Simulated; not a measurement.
A run. Input:

Input:
```yaml
crystal:
  lattice:
    - [4.1255517466, 0.0, 0.0]
    - [-2.0627758733, 3.5728326172, 0.0]
    - [0.0, 0.0, 34.0]
  periodic: [true, true, false]
  atoms:
    - { symbol: Si, position: [0.3333333333, 0.6666666667, 0.4896985982] }
    - { symbol: Si, position: [0.6666666667, 0.3333333333, 0.5103014018] }
    - { symbol: F, position: [0.3333333333, 0.6666666667, 0.441831073] }
    - { symbol: F, position: [0.6666666667, 0.3333333333, 0.558168927] }
kpoints:
  mp_grid: { grid: [12, 12, 1] }
basis: { xc_grid: 2 }
hamiltonian:
  xc: pbe
  pseudopotentials: { kind: paw }
scf:
  occupations: { method: gaussian, width: 0.005 }
relax:
  f_tol: 0.005
  max_steps: 150
output:
  eigenvalues: true
  stress: true
  write_potential: true
  volumetric_format: []
```

Output (shortened):

```
WARN output.stress: scf.convergence.dr2_threshold = 2.5e-8 eV (the default of a walk held to its f_tol) is looser than the 4e-10 eV advised for a printed …
Pseudopotential: Si, paw, valence charge 4
Pseudopotential: F, paw, valence charge 7
Functional definition: PBE
Crystal: 4 atoms, lattice volume = 501.157 Å³
Basis set: ecut = 420 eV, 9689 PW (Γ), exchange–correlation on 60×60×480 points (8 copies of the dense FFT grid, shifted against one another)
Bands: 15, of which v1, the nominal top of the filled ones, is band 11 counted from 1 (10 counted from 0)
Symmetry: 12 space group operations
Space group: P-3m1 (ITA 164), of the structure as read, at distance tolerance 7.9e-5 Å
k-points: 19 of 144
SCF iter   1: F=—  HF=-2889.511959 eV  |F-HF|=—  |Δ(HF+E_count)|=         —  Δρ=1.40e-3  dr2=1.28e-2  ethr=1.77e-3  ⟨swp⟩=11.7  Hψ=2549  notcnv=0
preconditioner: auto → none
SCF iter   2: F=—  HF=-2889.511250 eV  |F-HF|=—  |Δ(HF+E_count)|=   7.10e-4  Δρ=6.58e-4  dr2=2.62e-3  ethr=5.83e-5  ⟨swp⟩=3.3  Hψ=742  notcnv=0
SCF iter   3: F=—  HF=-2889.512011 eV  |F-HF|=—  |Δ(HF+E_count)|=   7.62e-4  Δρ=3.75e-4  dr2=5.64e-4  ethr=1.19e-5  ⟨swp⟩=3.5  Hψ=618  notcnv=0
SCF iter   4: F=—  HF=-2889.511538 eV  |F-HF|=—  |Δ(HF+E_count)|=   4.74e-4  Δρ=1.37e-4  dr2=5.62e-5  ethr=2.56e-6  ⟨swp⟩=3.5  Hψ=713  notcnv=0
SCF iter   5: F=—  HF=-2889.511556 eV  |F-HF|=—  |Δ(HF+E_count)|=   1.86e-5  Δρ=2.93e-5  dr2=2.54e-6  ethr=2.55e-7  ⟨swp⟩=2.7  Hψ=552  notcnv=0
iter 6 did not close the SCF: its close was put off until two iterations running show no level that it waits for move by more than its bar …
SCF iter   6: F=-2889.511572 eV  HF=-2889.511572 eV  |F-HF|=3.29e-7  |Δ(HF+E_count)|=   1.60e-5  Δρ=3.93e-6  dr2=5.30e-8  ethr=2.84e-9  ⟨swp⟩=18.9  Hψ=3217  notcnv=0
iter 7 did not close the SCF: its close was put off until two iterations running show no level that it waits for move by more than its bar …
SCF iter   7: F=-2889.511572 eV  HF=-2889.511572 eV  |F-HF|=5.93e-9  |Δ(HF+E_count)|=   3.42e-7  Δρ=7.76e-7  dr2=1.46e-9  ethr=2.41e-10  ⟨swp⟩=8.7  Hψ=2174  notcnv=0
SCF iter   8: F=-2889.511572 eV  HF=-2889.511572 eV  |F-HF|=6.55e-11  |Δ(HF+E_count)|=   6.30e-9  Δρ=8.14e-8  dr2=2.26e-11  ethr=6.63e-12  ⟨swp⟩=6.9  Hψ=1847  notcnv=0
SCF 1 converged in 8 iterations: F = -2889.511572 eV  dr2 = 2.26e-11
relax step   1: F+E_penalty+E_count = -2889.51157250 eV  Δ(F+E_penalty+E_count) = +0.000e0 eV  max|allowed force component| = 3.253e-1 eV/Å  Δτ_max = 0.0000 Å  (8 SCF iters, dr2 threshold 6.25e-7 eV, accepted)
Crystal: 4 atoms, lattice volume = 501.157 Å³
iter 1 solved again at ethr=1.05e-4 eV; its pass at ethr=3.10e-3 eV (dr2=2.32e-2 eV) is discarded
SCF iter   1: F=—  HF=-2889.513025 eV  |F-HF|=—  |Δ(HF+E_count)|=         —  Δρ=3.74e-3  dr2=2.39e-2  ethr=1.05e-4  ⟨swp⟩=3.2  Hψ=1596  notcnv=0
preconditioner: auto → none
SCF iter   2: F=—  HF=-2889.508128 eV  |F-HF|=—  |Δ(HF+E_count)|=   4.90e-3  Δρ=1.75e-3  dr2=4.86e-3  ethr=1.05e-4  ⟨swp⟩=3.8  Hψ=684  notcnv=0
SCF iter   3: F=—  HF=-2889.508504 eV  |F-HF|=—  |Δ(HF+E_count)|=   3.76e-4  Δρ=8.99e-4  dr2=1.68e-3  ethr=2.21e-5  ⟨swp⟩=2.9  Hψ=617  notcnv=0
SCF iter   4: F=—  HF=-2889.508222 eV  |F-HF|=—  |Δ(HF+E_count)|=   2.82e-4  Δρ=2.05e-4  dr2=5.55e-5  ethr=7.65e-6  ⟨swp⟩=3.4  Hψ=637  notcnv=0
SCF iter   5: F=-2889.508242 eV  HF=-2889.508242 eV  |F-HF|=5.83e-7  |Δ(HF+E_count)|=   2.00e-5  Δρ=2.43e-5  dr2=8.96e-7  ethr=3.01e-8  ⟨swp⟩=15.5  Hψ=3543  notcnv=0
SCF 2 converged in 5 iterations: F = -2889.508242 eV  dr2 = 8.96e-7
relax step   2: F+E_penalty+E_count = -2889.50824226 eV  Δ(F+E_penalty+E_count) = +3.330e-3 eV  max|allowed force component| = 2.665e-1 eV/Å  Δτ_max = 0.0502 Å  (5 SCF iters, dr2 threshold 6.61e-6 eV, rejected (line search))
Crystal: 4 atoms, lattice volume = 501.157 Å³
SCF iter   1: F=—  HF=-2889.521625 eV  |F-HF|=—  |Δ(HF+E_count)|=         —  Δρ=2.03e-3  dr2=7.00e-3  ethr=3.17e-4  ⟨swp⟩=4.5  Hψ=1015  notcnv=0
preconditioner: auto → none
SCF iter   2: F=—  HF=-2889.520227 eV  |F-HF|=—  |Δ(HF+E_count)|=   1.40e-3  Δρ=9.19e-4  dr2=1.24e-3  ethr=3.18e-5  ⟨swp⟩=4.0  Hψ=791  notcnv=0
SCF iter   3: F=—  HF=-2889.520411 eV  |F-HF|=—  |Δ(HF+E_count)|=   1.85e-4  Δρ=5.14e-4  dr2=6.70e-4  ethr=5.64e-6  ⟨swp⟩=3.3  Hψ=679  notcnv=0
SCF iter   4: F=—  HF=-2889.520259 eV  |F-HF|=—  |Δ(HF+E_count)|=   1.52e-4  Δρ=1.30e-4  dr2=2.07e-5  ethr=3.05e-6  ⟨swp⟩=3.5  Hψ=652  notcnv=0
SCF iter   5: F=—  HF=-2889.519955 eV  |F-HF|=—  |Δ(HF+E_count)|=   3.05e-4  Δρ=1.48e-5  dr2=3.97e-7  ethr=9.39e-8  ⟨swp⟩=2.7  Hψ=532  notcnv=0
SCF iter   6: F=-2889.519955 eV  HF=-2889.519955 eV  |F-HF|=5.03e-9  |Δ(HF+E_count)|=   2.33e-7  Δρ=1.84e-6  dr2=8.32e-9  ethr=4.55e-10  ⟨swp⟩=15.4  Hψ=3004  notcnv=0
SCF 3 converged in 6 iterations: F = -2889.519955 eV  dr2 = 8.32e-9
relax step   3: F+E_penalty+E_count = -2889.51995491 eV  Δ(F+E_penalty+E_count) = -8.382e-3 eV  max|allowed force component| = 3.298e-2 eV/Å  Δτ_max = 0.0231 Å  (6 SCF iters, accepted)
Crystal: 4 atoms, lattice volume = 501.157 Å³
SCF iter   1: F=—  HF=-2889.520341 eV  |F-HF|=—  |Δ(HF+E_count)|=         —  Δρ=7.05e-5  dr2=1.51e-5  ethr=1.67e-7  ⟨swp⟩=2.8  Hψ=902  notcnv=0
preconditioner: auto → none
SCF iter   2: F=—  HF=-2889.519991 eV  |F-HF|=—  |Δ(HF+E_count)|=   3.49e-4  Δρ=2.63e-5  dr2=7.72e-7  ethr=6.86e-8  ⟨swp⟩=2.5  Hψ=698  notcnv=0
SCF iter   3: F=—  HF=-2889.519991 eV  |F-HF|=—  |Δ(HF+E_count)|=   1.37e-7  Δρ=9.43e-6  dr2=1.75e-7  ethr=3.09e-10  ⟨swp⟩=15.7  Hψ=3032  notcnv=0
SCF iter   4: F=-2889.519991 eV  HF=-2889.519991 eV  |F-HF|=2.58e-8  |Δ(HF+E_count)|=   3.90e-8  Δρ=4.85e-6  dr2=3.75e-8  ethr=3.09e-10  ⟨swp⟩=11.2  Hψ=2222  notcnv=0
SCF 4 converged in 4 iterations: F = -2889.519991 eV  dr2 = 3.75e-8
relax step   4: F+E_penalty+E_count = -2889.51999132 eV  Δ(F+E_penalty+E_count) = -3.641e-5 eV  max|allowed force component| = 2.650e-3 eV/Å  Δτ_max = 0.0008 Å  (4 SCF iters, dr2 threshold 6.80e-8 eV, accepted)
Crystal: 4 atoms, lattice volume = 501.157 Å³
iter 1 solved again at ethr=1.88e-10 eV; its pass at ethr=3.10e-3 eV (dr2=4.13e-8 eV) is discarded
SCF iter   1: F=—  HF=-2889.520335 eV  |F-HF|=—  |Δ(HF+E_count)|=         —  Δρ=6.63e-6  dr2=5.35e-8  ethr=1.88e-10  ⟨swp⟩=2.3  Hψ=1206  notcnv=0
preconditioner: auto → none
SCF iter   2: F=—  HF=-2889.519991 eV  |F-HF|=—  |Δ(HF+E_count)|=   3.44e-4  Δρ=4.06e-6  dr2=4.85e-8  ethr=1.88e-10  ⟨swp⟩=3.9  Hψ=707  notcnv=0
SCF iter   3: F=-2889.519991 eV  HF=-2889.519991 eV  |F-HF|=9.85e-9  |Δ(HF+E_count)|=   4.41e-9  Δρ=1.92e-6  dr2=5.42e-9  ethr=1.14e-10  ⟨swp⟩=9.4  Hψ=2438  notcnv=0
SCF 5 converged in 3 iterations: F = -2889.519991 eV  dr2 = 5.42e-9
relax step   5: F+E_penalty+E_count = -2889.51999134 eV  Δ(F+E_penalty+E_count) = -1.603e-8 eV  max|allowed force component| = 2.653e-3 eV/Å  Δτ_max = 0.0000 Å  (3 SCF iters, accepted)
WARN: The output density's exchange-correlation potential varies sharply where the density is thin …
the relaxation is at rest under the 12 symmetry operations that the run kept from its start: a minimum is not shown …
SCF converged after 3 iterations
Stability not checked: this state was not tested for a lower state beside it, because too few of the mixer's solves of this state at the end of the SCF gave a …
Free energy (F): -2889.519991 eV
Harris-Foulkes:  -2889.519991 eV  (|F-HF|=9.85e-9)
Internal energy: -2889.519991 eV  (E = F + TS)
E sigma→0 (E₀):  -2889.519991 eV
Fermi energy:    -6.103222 eV
--- Per-component energies (eV) ---
  E_band       = -331.954368
  E_kinetic    = 492.690362
  E_local      = -21401.784205  (includes V_loc(G=0)·N_el)
  E_nonlocal   = 196.502140
  E_hartree    = 10406.432646
  E_xc         = -268.172558
  E_vxc        = -295.558217  (∫ρ·V_xc dr)
  E_paw        = -1426.113042  (= ΣΔE_a)
  E_vpaw       = -136.671768  (= ΣTr[D̂ρ^β])
  E_aug_tail   = 0.004147  (compensation charges beyond the density's cutoff)
  E_ewald      = 9110.920519
  E_smearing   =  0.000000  (= −TS)
  E_closure    = 0.000000  (closes the sum)
  Σ components = -2889.519991   (vs F -2889.519991, Δ=0.00e0)
  [band-id]    e_kinetic+e_local+e_nonlocal+2·e_hartree+e_vxc+e_vpaw+e_augmentation_tail = -331.952249   (vs E_band -331.954368, Δ=2.12e-3)
--- Forces (eV/Å), atoms counted from 1 ---
  atom   1  Si     0.00000000     0.00000000     0.00015572
  atom   2  Si     0.00000000     0.00000000    -0.00015572
  atom   3  F      0.00000000     0.00000000    -0.00265321
  atom   4  F      0.00000000     0.00000000     0.00265321
  max |Σ_I F_I| component: 1.62e-17 eV/Å
--- 2D stress c σ (N/m, compression-positive) ---
       -2.067657       0.000000       0.000000
        0.000000      -2.067657       0.000000
        0.000000       0.000000       0.000000
  P = ½ c Tr σ = -2.0677 N/m
--- Band table (eV; the first three rows and the last of 19) ---
  k-point 0: bands = ["-30.7349", "-30.7127", "-16.2228", "-13.5652", "-12.0008", "-11.5406", "-11.5406", "-11.3777", "-11.3777", "-6.4569", "-6.4569", "-5.7495", "-3.3004", "-2.8267", "-2.8267"]
  k-point 1: bands = ["-30.7338", "-30.7123", "-16.1700", "-13.5743", "-12.0204", "-11.5792", "-11.5533", "-11.3788", "-11.3571", "-7.0600", "-6.5589", "-5.3750", "-3.1486", "-2.7319", "-2.5802"]
  k-point 2: bands = ["-30.7307", "-30.7112", "-16.0147", "-13.6066", "-12.0719", "-11.6836", "-11.5870", "-11.3830", "-11.3032", "-7.9650", "-6.7935", "-4.9797", "-3.3283", "-1.9173", "-1.8899"]
  k-point 18: bands = ["-30.7110", "-30.7110", "-14.4654", "-14.4654", "-12.1105", "-12.1105", "-12.0507", "-11.5200", "-10.5232", "-10.5232", "-8.5809", "-1.9955", "-1.9955", "-0.3721", "-0.2041"]
--- Relaxed structure (5 steps of the walk, 4 accepted, 0 SCFs on fresh bases) ---
  F+E_penalty+E_count = -2889.51999134 eV   max|allowed force component| = 2.653e-3 eV/Å
  cell:  # Å, volume = 501.1568 Å³
    - [4.125551746609895, 0.0, 0.0]
    - [-2.0627758733049477, 3.5728326171914304, 0.0]
    - [0.0, 0.0, 34.0]
  atoms:
    - { symbol: Si, position: [0.33333333333333326, 0.6666666666666665, 0.49038540268758657] }
    - { symbol: Si, position: [0.6666666666666665, 0.33333333333333326, 0.5096145973124134] }
    - { symbol: F, position: [0.33333333333333326, 0.6666666666666665, 0.4424756956713913] }
    - { symbol: F, position: [0.6666666666666665, 0.33333333333333326, 0.5575243043286088] }
```

Cost: roughly 40 core-seconds on shared cores.

This run is a variant of the relaxed cell: strain +4 % along x, +4 % along y, atoms relaxed.

The layer was typed in or built on a layer type; whether it exists free-standing was not checked. The strained cell keeps its size and symmetry.

Potentials: the later of the program's two PAW sets.

The program is a plane-wave DFT code.
